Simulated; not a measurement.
The relaxed structure here is a generated cell of Si2W: the first start was made by a random draw of sites in a space group, and the end was not matched to a known phase here, so it may be hypothetical. Known forms of Si2W include space group No. 139.

The end point of a relaxation of Si2W. Calculation: r2SCAN (plane waves to 500 eV, PAW, scalar-relativistic).

```xyz
9
Lattice="5.2821 0.0000 0.0000 0.0000 5.2821 0.0000 0.0000 0.0000 5.2821" Properties=species:S:1:pos:R:3 pbc="T T T"
Si     3.6611     0.0000     0.0000
Si     1.6210     0.0000     0.0000
Si     0.0000     1.6210     0.0000
Si     0.0000     3.6611     0.0000
Si     0.0000     0.0000     1.6210
Si     0.0000     0.0000     3.6611
W      2.6410     2.6410     0.0000
W      2.6410     0.0000     2.6410
W      0.0000     2.6410     2.6410
```

Find the space group and the Wyckoff positions (tolerance 0.01 Å).

Space group Pm-3m (No. 221); a = b = c = 5.282 Å, α = β = γ = 90.00°

```
atom  site  symmetry       x       y       z
----  ----  --------  ------  ------  ------
Si      6e      4m.m  0.0000  0.0000  0.3069
W       3c    4/mm.m  0.0000  0.5000  0.5000
```

Give the shortest distances between elements (the closest pairs, up to four, under 3.6 Å).

Si–Si 2.04 Å; Si–W 2.83 Å.

| Item | Result |
|---|---|
| Volume per atom | 16.37 Å³ |
| Band gap | zero (metallic) |
| Density of states at the Fermi level | about 0.59 states/eV/atom (0.05 eV Fermi–Dirac broadening, 9×9×9 k-mesh) |

No spin polarisation in the result.

The run could not lose the symmetry of its start, so the end can be a saddle point.
